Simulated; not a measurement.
Total density of states per atom from the unnamed program at the PBEsol level (PAW), in 0.25 eV bins, energy from the valence-band maximum:

(E (eV), states/eV/atom): (-7.85, 0.00); (-7.60, 0.00); (-7.35, 0.00); (-7.10, 0.00); (-6.85, 0.00); (-6.60, 0.25); (-6.35, 0.41); (-6.10, 0.43); (-5.85, 0.54); (-5.60, 0.31); (-5.35, 0.16); (-5.10, 0.29); (-4.85, 0.58); (-4.60, 0.47); (-4.35, 0.30); (-4.10, 0.37); (-3.85, 0.42); (-3.60, 0.43); (-3.35, 0.43); (-3.10, 0.51); (-2.85, 0.53); (-2.60, 0.54); (-2.35, 0.73); (-2.10, 0.71); (-1.85, 0.56); (-1.60, 0.65); (-1.35, 0.71); (-1.10, 0.80); (-0.85, 0.40); (-0.60, 0.28); (-0.35, 0.15); (-0.10, 0.03); (0.15, 0.00); (0.40, 0.00); (0.65, 0.00); (0.90, 0.01); (1.15, 0.07); (1.40, 0.23); (1.65, 0.32); (1.90, 0.42); (2.15, 0.66); (2.40, 0.62); (2.65, 0.73); (2.90, 0.67); (3.15, 0.67); (3.40, 0.55); (3.65, 0.52); (3.90, 0.66); (4.15, 0.62); (4.40, 0.57); (4.65, 0.63); (4.90, 0.49); (5.15, 0.49); (5.40, 0.49); (5.65, 0.50)

### Question
Pick the material that matches.
(A) AlCo, CsCl type
(B) GaN, CsCl type
(C) CoP, CsCl type
(D) AlP, P6_422 (Al on 3c, P on 3d)

### Answer
D, AlP, P6_422 (Al on 3c, P on 3d). Top 1 eV of the valence band: P 3p 76 %, Al 3p 18 %. Bottom 1 eV of the conduction band: Al 3p 40 %, Al 3s 22 %, P 3p 15 %, P 3s 10 %, outside the projected shells 13 %. Projections are on Löwdin-orthogonalised atomic valence shells; empty p or d shells of many metals are not among them.

The start of the workflow was typed in or built on a structure type; neither database checked (COD, Materials Project) lists it. It is not the phase usual at ambient conditions (space group No. 216). Symmetry was held in the PBEsol relaxation; of distortions, only those at the zone centre were tested.

Potentials: the earlier of the program's two PAW sets. The files were generated under PBE; for other functionals the program regenerates the frozen cores, and for LDA and PBEsol the local potential too.
